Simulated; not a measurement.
CoO:
```xyz
8
Lattice="3.1090 0.0000 0.0000 0.0000 5.0883 0.0000 0.0000 0.0000 5.3001" Properties=species:S:1:pos:R:3 pbc="T T T"
Co     1.5545     0.7996     0.0461
Co     1.5545     4.2886     2.6961
O      1.5545     0.9304     1.9415
O      1.5545     4.1578     4.5915
Co     0.0000     3.3438     0.0461
Co     0.0000     1.7445     2.6961
O      0.0000     3.4745     1.9415
O      0.0000     1.6137     4.5915
```
The run started spin-polarised and ended antiferromagnetic, with order q = (1 1 0)/2 of the parent hexagonal (wurtzite-type) cell.

Relaxed with PBEsol. Special points in fractions of this cell's reciprocal vectors: Γ (0.000, 0.000, 0.000); X (0.500, 0.000, 0.000); S (0.500, 0.500, 0.000); Y (0.000, 0.500, 0.000); Z (0.000, 0.000, 0.500); U (0.500, 0.000, 0.500); R (0.500, 0.500, 0.500); T (0.000, 0.500, 0.500).

Task: List the band energies nearest the Fermi level at these points for PBEsol (plane waves, PAW).

Result: In eV from the Fermi level; about four levels below and three above (degenerate sets whole), none deeper than 8.9 eV; points with the same levels are listed once.

```tsv
k	below	above
Γ ↑	-0.87 -0.82 -0.54 -0.03	0.04 0.50 0.64
X ↑	-0.65 -0.44 -0.17 -0.09	0.18 0.36 0.54
S ↑	-0.69 -0.52 -0.37 -0.03	0.01 0.07 0.49
Y ↑	-1.19 -0.72 -0.70 -0.32	0.20 0.69 0.86
Z ↑	-0.63 -0.63 -0.31 -0.31	0.50 0.50 1.09 1.09
U ↑	-0.58 -0.58 -0.56 -0.56	0.30 0.30 0.37 0.37
R ↑	-0.66 -0.66 -0.60 -0.60	0.10 0.10 0.32 0.32
T ↑	-0.37 -0.37 -0.03 -0.03	0.58 0.58 0.83 0.83
```

Space group Cmc2_1. The first step of the workflow began from a Materials Project structure, measured or hypothetical; the Crystallography Open Database copy checked does not list it. It is not the phase usual at ambient conditions (space group No. 225). Symmetry was held in the PBEsol relaxation, as lowered by the spin order; whether a distortion lowers the energy is not shown. The final state is antiferromagnetic, chosen from 5 collinear starts compared on coarse meshes (ties went to the first, and starts can fall back to one state), not a proven ground state. No Hubbard U is applied. The compound may be a true metal, but semilocal functionals without U, or a wrong spin order, can also close a gap. Point labels and valley counts follow the cell and symmetry of the run, lower than the named group.

Potentials: the later of the program's two PAW sets.
